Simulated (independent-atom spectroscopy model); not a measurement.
Model calculation of the angle-resolved photoelectron peak ratio of a uniform film on a substrate, with effective attenuation lengths from TPP-2M inelastic mean free paths (nominal band gaps) corrected for elastic scattering by the single-scattering albedo, Dirac-Hartree-Slater cross sections, magic-angle geometry in the dipole approximation. Angles are from the surface normal. Film BaTiO₃ (5.8 g/cm³) on InP (4.81 g/cm³), photon energy 1253.6 eV, peaks Ba 3d5/2 (film) and In 3d5/2 (substrate).

Attenuation lengths: 0.875 nm for the film peak in the film, 1.34 nm for the substrate peak in the film and 1.61 nm in the substrate.

Q: The model is R = R∞·[1 − exp(−d/(L_f cos θ))]/exp(−d/(L_s cos θ)), with L_f and L_s the lengths of the film and substrate peaks in the film, and R∞ = 0.7693 the ratio of the two bulk signals. How thick is the film?

```
emission angle (°)  film/substrate ratio
                 0                 0.412
                10                 0.419
                20                 0.441
                30                 0.483
                40                 0.554
                45                 0.607
                50                 0.677
                55                 0.775
```

A: d = 0.43 nm. At normal emission 1 − exp(−d/L_f) = 0.388 and exp(−d/L_s) = 0.726, which gives R ≈ 0.412.
